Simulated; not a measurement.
ZnO:
```yaml
crystal:
  lattice:
    - [3.38202, 0.00000, 0.00000]
    - [-1.69101, 2.92892, 0.00000]
    - [0.00000, 0.00000, 41.00000]
  atoms:
    - { symbol: Zn, position: [0.33333, 0.66667, 0.41418] }
    - { symbol: O, position: [0.66667, 0.33333, 0.41289] }
    - { symbol: O, position: [0.33333, 0.66667, 0.47105] }
    - { symbol: Zn, position: [0.66667, 0.33333, 0.47066] }
    - { symbol: Zn, position: [0.33333, 0.66667, 0.52934] }
    - { symbol: O, position: [0.66667, 0.33333, 0.52895] }
    - { symbol: O, position: [0.33333, 0.66667, 0.58711] }
    - { symbol: Zn, position: [0.66667, 0.33333, 0.58582] }
```
Free-standing layer in the xy plane with vacuum along z and no interaction between images.

Relaxed with PBE.

Problem. All from PBE (plane waves, PAW), unless another level is named. Give the electron effective mass, in the valley at Γ.

Solution. 0.19 mₑ.

Problem. Give the band gap.

Solution. 1.23 eV (direct).

Problem. What about the electron affinity (Kohn–Sham)?

Solution. 4.28 eV.

Problem. What about the hole effective mass, in the valley at Γ?

Solution. band 1: 1.4 mₑ; band 2: 0.22 mₑ.

Space group P-3m1. The layer was typed in or built on a layer type; whether it exists free-standing was not checked. Symmetry was held in the PBE relaxation; its stability against distortions is not shown here.

Potentials: the later of the program's two PAW sets.
